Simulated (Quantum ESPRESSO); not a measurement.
```yaml
crystal:
  lattice:
    - [7.16720, 0.00000, 0.00000]
    - [-3.58360, 6.20698, 0.00000]
    - [0.00000, 0.00000, 7.33176]
  atoms:
    - { symbol: La, position: [0.34180, 0.34180, 0.75000] }
    - { symbol: La, position: [0.65820, 0.65820, 0.25000] }
    - { symbol: La, position: [0.65820, 0.00000, 0.75000] }
    - { symbol: La, position: [0.34180, 0.00000, 0.25000] }
    - { symbol: La, position: [0.00000, 0.65820, 0.75000] }
    - { symbol: La, position: [0.00000, 0.34180, 0.25000] }
    - { symbol: F, position: [0.00000, 0.00000, 0.75000] }
    - { symbol: F, position: [0.00000, 0.00000, 0.25000] }
    - { symbol: F, position: [0.33333, 0.66667, 0.81773] }
    - { symbol: F, position: [0.66667, 0.33333, 0.18227] }
    - { symbol: F, position: [0.66667, 0.33333, 0.68227] }
    - { symbol: F, position: [0.33333, 0.66667, 0.31773] }
    - { symbol: F, position: [0.31185, 0.94404, 0.58140] }
    - { symbol: F, position: [0.68815, 0.05596, 0.41860] }
    - { symbol: F, position: [0.05596, 0.36781, 0.58140] }
    - { symbol: F, position: [0.94404, 0.63219, 0.41860] }
    - { symbol: F, position: [0.63219, 0.68815, 0.58140] }
    - { symbol: F, position: [0.36781, 0.31185, 0.41860] }
    - { symbol: F, position: [0.94404, 0.31185, 0.91860] }
    - { symbol: F, position: [0.05596, 0.68815, 0.08140] }
    - { symbol: F, position: [0.36781, 0.05596, 0.91860] }
    - { symbol: F, position: [0.63219, 0.94404, 0.08140] }
    - { symbol: F, position: [0.68815, 0.63219, 0.91860] }
    - { symbol: F, position: [0.31185, 0.36781, 0.08140] }
```
The cell comes from the Materials Project (a computed structure). It is LaF3 in P-3c1; whether this form has been observed was not checked. Stability against distortions was not tested. The run has no spin polarisation.

A lattice sum over point charges, one formal value an element (La +3, F -1), with no Sternheimer factor, costs far less than a self-consistent run. Taken along the main axis of each site's self-consistent tensor, it gives:

| site | V along that axis, point charges (a.u.) |
|---|---|
| F1 (atoms 7, 8) | -0.068 |
| F2 (atoms 9, 10, 11, 12) | -0.066 |
| F3 (atoms 13, 14, 15, 16, 17, 18, …) | -0.042 |

Problem. How do the values of a PBE PAW density (pw.x of a modified build of Quantum ESPRESSO, JTH datasets) with the all-electron reconstruction of Petrilli and co-workers compare?

Solution. 
```tsv
site	Vzz, PAW (a.u.)	PAW over point charges
F1	-0.256	3.8
F2	-0.354	5.4
F3	-0.213	5.0
```
  Cores are frozen. Against all-electron runs on small test molecules, this scheme's |Vzz| missed by −6 to +4 % (−29 % in KF) on F. La had no test against all-electron runs. Spin–orbit coupling is left out, a limit on La.
